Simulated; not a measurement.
Relaxing RaCd (CuAu-type structure)

Computed with an electronic-structure code (plane waves, PAW, 600 eV cutoff): PBE, scalar-relativistic, no spin polarisation, Γ-centred 8×8×8 mesh, 0.05 eV Gaussian smearing. The datasets are the program's generated set soft_2.

The cell came from substitution into a structure type; no database entry of this phase was matched, which doesn't show that none exists.

Starting cell:

```
Ra Cd
1.0
     4.01903    0.00000    0.00000
     0.00000    4.01903    0.00000
     0.00000    0.00000    5.26780
Ra Cd
1 1
Cartesian
  0.0000 0.0000 0.0000
  2.0095 2.0095 2.6339
```

The runs in order:

| run | level | k-mesh | kind | V (Å³/atom) | P (GPa) | E − E(final) (meV/atom) | gap on the mesh (eV) |
| --- | --- | --- | --- | --- | --- | --- | --- |
| 1 | PBE | 6×6×4 | fixed cell | 42.54 | -0.2 | – | metal |
| 2 | PBE | 6×6×4 | shape and atoms relaxed, volume fixed | 42.54 | -0.1 | – | metal |
| 3 | PBE | 6×6×4 | shape and atoms relaxed, volume fixed | 42.37 | -0.1 | – | metal |
| 4 | PBE | 8×8×8 | shape and atoms relaxed, volume fixed | 42.37 | -0.1 | 0.0 | metal |
| 5 | PBE | 8×8×8 | shape and atoms relaxed, volume fixed | 42.20 | 0.0 | 0.0 | metal |

The final structure (symmetry read at 0.01 Å). The structure is tetragonal, space group P4/mmm (No. 123). Conventional cell: a = 4.366 Å, b = 4.366 Å, c = 4.428 Å, α = 90.00°, β = 90.00°, γ = 90.00°. Around Ra (site symmetry 4/mmm) lie 8 Cd at 3.80 Å and 4 Ra at 4.37 Å. Cd (site symmetry 4/mmm) is surrounded by 8 Ra at 3.80 Å and 4 Cd at 4.37 Å. (Shells end 15 % past the nearest neighbour.)

| atom | site | symmetry | x | y | z |
| --- | --- | --- | --- | --- | --- |
| Ra | 1a | 4/mmm | 0.0000 | 0.0000 | 0.0000 |
| Cd | 1d | 4/mmm | 0.5000 | 0.5000 | 0.5000 |

- At the final geometry the gap, band path included, is zero (metallic).
- The equation of state gives B0 = 17.0 GPa.
- Against the elements' standard states, run alike and uncorrected, the formation energy is -0.25 eV/atom.
- The runs in the table took roughly 5 core-minutes.

These numbers lack spin–orbit coupling.
